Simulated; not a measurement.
TeO2 in space group P2_12_12_1 (No. 19; Te on 4a, O on 4a, O on 4a) at seven volumes, PBEsol (plane waves, PAW), shape and atoms relaxed at each. One row is withheld.

```csv
V (Å³/atom),P (GPa)
13.782,2.90
14.237,1.79
14.691,0.81
15.146,0.00
15.600,-0.65
16.054,?
16.509,-1.53
```

Problem. Fit the shown pressures and predict the withheld one.

Solution. Third-order Birch–Murnaghan: P = (3/2)B₀(x^(7/2) − x^(5/2))[1 + (3/4)(B′ − 4)(x − 1)] with x = (V₀/V)^(2/3). Least squares on the six rows gives V₀ = 15.156 Å³/atom, B₀ = 23.30 GPa, B′ = 5.88. At V = 16.054, x = 0.9624 and P = -1.13 GPa. The run itself gave -1.13 GPa.

The workflow started from a Materials Project entry (that database holds measured and hypothetical structures alike); the Crystallography Open Database files this formula in space group No. 19, but the cells were not matched. Whether it is the stable phase at ambient conditions was not checked. Symmetry was held in the PBEsol relaxation; its stability against distortions is not shown here. Spin–orbit coupling is left out wherever it is not named.

Potentials: the earlier of the program's two PAW sets. The files were generated under PBE; for other functionals the program regenerates the frozen cores, and for LDA and PBEsol the local potential too.
